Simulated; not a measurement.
**Energy against total moment in Mg7FeN4F4**

System: Mg7FeN4F4, a small unrelaxed cell with one substitutional d or f atom; the cell holds 16 atoms. One Mg of COD entry 1528308 is replaced by Fe, with no charge compensation. Forces or pressure are large, so the cell is far from its computed equilibrium.

```yaml
crystal:
  lattice:
    - [-2.09300, 2.09300, 5.02100]
    - [2.09300, -2.09300, 5.02100]
    - [4.18600, 4.18600, -10.04200]
  atoms:
    - { symbol: N, position: [0.50000, 0.50000, 0.00000] }
    - { symbol: N, position: [0.50000, 0.50000, 0.50000] }
    - { symbol: N, position: [0.25000, 0.75000, 0.25000] }
    - { symbol: N, position: [0.25000, 0.75000, 0.75000] }
    - { symbol: Mg, position: [0.15950, 0.15950, 0.00000] }
    - { symbol: Fe, position: [0.15950, 0.15950, 0.50000] }
    - { symbol: Mg, position: [0.90950, 0.40950, 0.25000] }
    - { symbol: Mg, position: [0.90950, 0.40950, 0.75000] }
    - { symbol: Mg, position: [0.59050, 0.09050, 0.25000] }
    - { symbol: Mg, position: [0.59050, 0.09050, 0.75000] }
    - { symbol: Mg, position: [0.84050, 0.84050, 0.00000] }
    - { symbol: Mg, position: [0.84050, 0.84050, 0.50000] }
    - { symbol: F, position: [0.00000, 0.00000, 0.00000] }
    - { symbol: F, position: [0.00000, 0.00000, 0.50000] }
    - { symbol: F, position: [0.75000, 0.25000, 0.25000] }
    - { symbol: F, position: [0.75000, 0.25000, 0.75000] }
```

Atoms are numbered from 1 in the order listed.

Theory: development build ahead of 0.2.0, DFT, PBE, PAW, plane waves, scalar-relativistic.

```json
{
  "Plane-wave cutoff": "420 eV",
  "k-point mesh": "2×2×2 (Γ-centred)",
  "Occupations": "Fermi–Dirac smearing, 0.05 eV"
}
```

Site moments are integrals over atomic spheres and don't add up to the total.

A semilocal functional without U tends to delocalise d and f electrons, and can give a metal where the real compound is an insulator.

The mesh is coarse, so energy differences (and at times their sign) aren't converged.

Each run fixes N↑ − N↓ and starts with that moment spread in parallel over the Fe atoms; no search for lower states follows. F is the free energy per cell, and F(lowest) that of the lowest run, the runs with a free moment included. A row is the solution that its start led to, not a proven minimum at that M. The run at M = 0 starts without moments and gives the spin-unpolarised solution. The cell holds one magnetic atom, so only parallel order fits; orders in a larger cell may lie lower.

The run at M = 2.55 μB took 4.1 s on 4 threads of Arm Neoverse V2, with other jobs on the host, peak memory 0.71 GiB.

```csv
fixed M (μB/cell),F − F(lowest) (meV/cell),moments of N1 N2 N3 N4 Fe6 (μB),absolute moment (μB)
0.00,886,0.00 0.00 0.00 0.00 0.00,0.00
0.64,599,-0.17 -0.18 -0.16 -0.16 1.04,2.41
1.28,364,-0.16 -0.16 -0.15 -0.15 1.47,2.87
1.92,173,-0.17 -0.08 -0.13 -0.13 1.84,3.26
2.55,67,-0.15 0.00 -0.07 -0.07 2.09,3.44
3.19,?,?,?
3.83,0,0.06 0.15 0.15 0.15 2.37,3.91
4.47,?,?,?
5.11,936,0.27 0.32 0.35 0.35 2.45,5.15
```

At M = 0.64, 1.28, 1.92 μB the absolute moment far exceeds M, as opposite spins partly cancel within or between atoms, so the M = 0 row needn't join the others.

(1) Fill in the row for M = 3.19 μB.

(2) Fill in the row for M = 4.47 μB.

(3) Where do runs with a free total moment end?

## Answers

(1) 15 meV; moments N1 -0.07, N2 0.07, N3 0.03, N4 0.03, Fe6 2.27 μB; absolute moment 3.54 μB.

(2) 232 meV; moments N1 0.19, N2 0.23, N3 0.27, N4 0.27, Fe6 2.44 μB; absolute moment 4.53 μB.

(3) “usual moment, free total moment [Fe6 4.00 μB]” ends at 3.90 μB, 0 meV; “usual moment scaled by 0.1, free total moment [Fe6 0.40 μB]” ends at 3.90 μB, 0 meV.
